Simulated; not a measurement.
Polymorphs of Ir, each relaxed with the unnamed program at the r²SCAN level (PAW):

A: P6_3/mmc
a = b = 2.7198 Å, c = 31.0661 Å, α = β = 90.00°, γ = 120.00°

```
atom  site  symmetry       x       y       z
----  ----  --------  ------  ------  ------
Ir      2d      -6m2  0.6667  0.3333  0.2500
Ir      4f       3m.  0.3333  0.6667  0.1783
Ir      4e       3m.  0.0000  0.0000  0.1072
Ir      4f       3m.  0.6667  0.3333  0.0357
```

B: diamond (Fd-3m)
a = 5.5263 Å, b = 5.5263 Å, c = 5.5263 Å, α = 90.00°, β = 90.00°, γ = 90.00°

| atom | site | symmetry | x | y | z |
|---|---|---|---|---|---|
| Ir | 8b | -43m | 0.5000 | 0.5000 | 0.5000 |

Q: Order them by energy per atom at 0 K (lowest first) at the level r²SCAN.

A: A (+0 meV/atom), B (+1003 meV/atom)

Built on a structure type that need not be the filed one of that space group: A. Typed or built starts, not in the databases checked: B. Not the usual ambient phase: A; B. All cells were relaxed under the symmetry of their starts (and spin orders); stability against distortions was not tested throughout. Named crystals with no word on spin ran without spin polarisation. Spin–orbit coupling is left out wherever it is not named.

Energies hold the estimated change up to a 700 eV cutoff; steps of a few meV lie near the error of the meshes.

Potentials: the earlier of the program's two PAW sets. The files were generated under PBE; for other functionals the program regenerates the frozen cores, and for LDA and PBEsol the local potential too.
